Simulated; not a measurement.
The elements of this relaxed trial crystal are hidden behind letters.

```
lattice vectors (Å)
   6.0793    0.0000    0.0000
   0.0000    6.0793    0.0000
   0.0000    0.0000    2.9164
fractional positions
X 0.5000 0.5000 0.0000
Z 0.2642 0.2642 0.5000
Z 0.7358 0.7358 0.5000
Z 0.7358 0.2642 0.5000
Z 0.2642 0.7358 0.5000
Z 0.0000 0.0000 0.0000
```

All numbers below come from DFT PBE, scalar-relativistic, plane waves, PAW. The final run on the 6-atom cell used 420 eV, a Γ-centred 6×6×12 mesh, 0.10 eV smearing and no spin polarisation.

* Space group: P4/mmm (No. 123)
* Conventional cell: a = 6.079 Å, c = 2.916 Å
* Volume per atom: 17.96 Å³
* Density: 9.32 g/cm³
* Energy over the elements: 0.00 eV/atom
* Gap on the 6×6×12 mesh of the 6-atom cell: 0 eV (a metal)

Energies are uncorrected and count from the elements' standard states at the same level.

Q: X is a p-block element of period 4 and Z is a d-block element of period 5. Which elements are they?

A: X = Ge, Z = Pd, so the formula is GePd5. Density times volume gives a mean mass of 9.32 × 17.96/1.6605 = 100.8 u per atom, and this set has 100.8 u. Around Ge lie 8 Pd at 2.50 Å and 2 Ge at 2.92 Å; Pd on a site of symmetry m2m has 2 Ge at 2.50 Å, 2 Pd at 2.70 Å, 4 Pd at 2.87–2.92 Å and 2 Pd at 3.21 Å; Pd on a site of symmetry 4/mmm has 8 Pd at 2.70 Å and 2 Pd at 2.92 Å. 

Symmetry constrained the relaxation, so the result can be a saddle point.

Wall times with 6 atoms in the input, where recorded: PBE single point (2 runs), 11 to 35 s each; PBE cell relaxation (2 runs), 2.6 to 3.7 min each. They ran on one thread of Arm Neoverse V2. Launch command: `dft run input.yaml --threads 1 --pin off --max-ram 2560MiB --backend cpu --events-out ev --progress --plain --runs-dir out`. Each time covers all that its run computed. The hosts were shared with other jobs. The program was a development build.
